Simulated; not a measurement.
Question: A sheet of FGe₂ (diamond (111) sheet of 2 bilayers, P-3m1 in the vacuum cell, 6 atoms) is relaxed with DFT-r²SCAN+D4 with PAW potentials. What in-plane lattice and thickness result?

Answer: a = 4.062 Å; 7.37 Å between the outermost nuclei.

Band gap: 0.46 eV (direct). Valence-band maximum: at Γ. Conduction-band minimum: at Γ. Ionisation potential (Kohn–Sham): 7.23 eV. Electron affinity (Kohn–Sham): 6.77 eV. Electron effective mass, in the valley at Γ: 0.066 mₑ. Electron effective mass with spin–orbit coupling, in the valley at Γ: 0.066 mₑ. HSE06 gap on the r²SCAN+D4 cell: 0.87 eV. HSE06 ionisation potential: 7.58 eV.

The layer was typed in or built on a layer type; whether it exists free-standing was not checked. The r²SCAN+D4 relaxation kept the symmetry of its start; whether a distortion lowers the energy is not shown. Spin–orbit coupling is left out wherever it is not named.

Potentials: the later of the program's two PAW sets.
